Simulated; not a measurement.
MnO (wurtzite, space group No. 186) at seven volumes, DFT-r²SCAN with PAW potentials, shape and atoms relaxed at each. One row is withheld.

```csv
V (Å³/atom),P (GPa),gap on the k-mesh (eV)
11.966,14.15,0.14
12.360,8.70,0.17
12.755,4.02,0.20
13.149,0.00,0.23
13.544,-3.44,0.27
13.938,-6.40,0.30
14.333,?,?
```

### Question
Fit the shown pressures and predict the withheld one.

### Answer
P = (3/2)B₀(x^(7/2) − x^(5/2))[1 + (3/4)(B′ − 4)(x − 1)] with x = (V₀/V)^(2/3). Least squares on the six rows gives V₀ = 13.150 Å³/atom, B₀ = 124 GPa, B′ = 4.07. At V = 14.333, x = 0.9442 and P = -8.97 GPa. The run itself gave -8.94 GPa.

### Question
Do the same for the gap.

### Answer
A parabola in y = ln(V/V₀) gives E_g = 0.23 + (1.1)y + (1)y² eV; at y = 0.0861 the fit with unrounded coefficients gives 0.34 eV. The run gave 0.33 eV.

Space group P6_3mc (wurtzite). The workflow started from an entry of the Crystallography Open Database (COD), which files this formula under 2 space groups. It is not the phase usual at ambient conditions (space group No. 225). Symmetry was held in the r²SCAN relaxation, as lowered by the spin order; its stability against distortions is not shown here. Spin order of the final state: antiferromagnetic, chosen from 2 collinear starts compared on coarse meshes (ties went to the first, and starts can fall back to one state), not a proven ground state. Other orbital occupations within this spin state were not tried. No Hubbard U is applied.

Potentials: the later of the program's two PAW sets.
